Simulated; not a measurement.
W2C:
```yaml
crystal:
  lattice:
    - [3.06095, 0.00000, 0.00000]
    - [-1.53048, 2.65086, 0.00000]
    - [0.00000, 0.00000, 4.67901]
  atoms:
    - { symbol: C, position: [0.00000, 0.00000, 0.00000] }
    - { symbol: W, position: [0.33333, 0.66667, 0.25341] }
    - { symbol: W, position: [0.66667, 0.33333, 0.74659] }
```

Relaxed with PBE.

Decompose the optical modes at the zone centre into irreducible representations, and say which are infrared and Raman allowed.

Point group -3m: Γ_opt = A1g + A2u + Eg + Eu. Infrared: A2u, Eu. Raman: A1g, Eg.

Assign frequencies (DFPT, PBE (plane waves, PAW)).

Eg 126, A1g 215, A2u 618, Eu 624 cm⁻¹.

Space group P-3m1. Symmetry was held in the PBE relaxation. The run is not spin-polarised. As this level gives no gap, phonon frequencies hold no LO–TO term and depend on the k-mesh and smearing (Fermi–Dirac, 0.1 eV here). Spin–orbit coupling is left out wherever it is not named.

Potentials: the later of the program's two PAW sets.
